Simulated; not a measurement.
Method: r2SCAN, no spin polarisation; PAW, plane waves to 500 eV, 8×8×8 Γ-centred mesh, fermi-dirac occupations (width 0.1 eV), atoms fixed.

Computed maps in the lattice plane spanned by b (left to right, 5.31 Å, 16 points from zero) and c (bottom to top, 5.31 Å, 16 points from zero), 60° apart, at height 0.625 along a. The fields are smooth PAW ones with compensation charges, not the true ones near nuclei.

Valence density. Digits on a logarithmic scale: 0 up to 0.03 e/Å³, each further digit a factor of 1.6, 9 from 1.3 e/Å³ up:
```
5444444555677655
5554445555555555
7765555677655556
9997555799975557
9999755799997557
9999965699999656
7999975579999755
5799975557999755
5567765555677655
4455555555555554
4444555677655544
4444455799975544
4444445799997544
4444445699999654
4444444579999754
4444444557999755
```

ELF. Ten even steps from '0' (0.10) to '9' (0.76):
```
5667766541011014
1136763111211121
2101551012015510
7871141178711511
8998211289981111
7989702079897020
2899811118998211
1178711511787114
5101201551021015
7631112111211136
7766541011014566
6567751278721577
5445761189981167
6434663079897036
7544576118998116
7765677512787215
```

The cell is TaV2. Which atoms lie within 0.2 Å of this plane, and where (fractions of b and c)?

V at (0.62, 0.62), V at (0.62, 0.12), V at (0.12, 0.62). The whole cell:
```
V Ta
1.0
     0.00000    3.75590    3.75590
     3.75590    0.00000    3.75590
     3.75590    3.75590    0.00000
V Ta
4 2
Cartesian
  4.6949 4.6949 4.6949
  4.6949 2.8169 2.8169
  2.8169 2.8169 4.6949
  2.8169 4.6949 2.8169
  0.0000 0.0000 0.0000
  1.8779 1.8779 1.8779
```

Origin: a known structure type with other elements, at an estimated volume, so it need not be a known compound. Caveats: no spin polarisation, so a magnetic state may lie lower; atoms or cell far from equilibrium.

The run behind this (6 atoms in its input) took 43 s on one thread (processor not recorded). The program was a development build.
